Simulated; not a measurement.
According to plane-wave PAW r²SCAN, NbGa3 in the tetragonal phase (I4/mmm; Nb on 2a, Ga on 2b, Ga on 4d) relaxes to a = 3.791 Å, c = 8.722 Å. Ga on 2b has 12 nearest neighbours from 2.68 Å (cuboctahedral); Ga on 4d has 12 nearest neighbours from 2.68 Å (cuboctahedral). Against the elements it lies at -0.35 eV/atom, with no fitted shifts.

Electronic character: metallic (no gap).

The workflow started from a Materials Project entry (that database holds measured and hypothetical structures alike); the Crystallography Open Database files this formula in space group No. 139, but the cells were not matched. Whether it is the stable phase at ambient conditions was not checked. The r²SCAN relaxation kept the symmetry of its start; its stability against distortions is not shown here. No spin polarisation was allowed. Axis ratios of metals converge slowly with the k-mesh, so a and c are less sure than the volume. The references are the lowest solids computed at this level, not always the standard phases. Spin–orbit coupling is left out wherever it is not named.

Potentials: the later of the program's two PAW sets.
